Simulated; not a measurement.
TiS$_{2}$ (CdI2 type)

```yaml
crystal:
  lattice:
    - [3.40999, 0.00000, 0.00000]
    - [-1.70499, 2.95314, 0.00000]
    - [0.00000, 0.00000, 5.74065]
  atoms:
    - { symbol: Ti, position: [0.00000, 0.00000, 0.00000] }
    - { symbol: S, position: [0.33333, 0.66667, 0.24492] }
    - { symbol: S, position: [0.66667, 0.33333, 0.75508] }
```

The volume is varied about the relaxed value V₀ at fixed cell shape. The atoms relax within the cell's symmetry.

Method: r2SCAN+rVV10 (plane waves to 500 eV, PAW, scalar-relativistic). k mesh 16×16×8 (Γ-centred), Fermi-Dirac smearing 0.05 eV. Energies are smeared free energies. With the shape held, the modulus is that of even scaling; a crystal free to change shape is softer. The relaxation of TiS2 began in C2/m and ended in this group. TiS2 is run without spin polarisation. TiS2 was relaxed with its symmetry unable to fall. ΔE is measured from the relaxed starting cell. The last digit holds for this mesh only.

```tsv
V (Å³/atom)	ΔE (meV/atom)
16.187	103.0
16.803	62.1
17.420	33.0
18.036	13.8
18.653	3.3
19.270	0.0
19.886	3.0
20.503	11.2
21.120	24.0
21.736	40.5
22.353	60.3
```

Task: What is the fitted pressure derivative B₀′?

Result: 4.0.

Task: What bulk modulus at fixed cell shape B₀ follows from a third-order Birch-Murnaghan fit?

Result: 50.2 GPa. Check by three points about V = 19.270 Å³/atom, step 1.233: d²E/dV² ≈ (14 − 2·0 + 11) meV / 1.233² = 0.0164 eV/Å⁶, and V·d²E/dV² × 160.2 = 50.7 GPa.

(Under strain, the slope of the energy per volume gives the stress and its curvature an elastic modulus.)
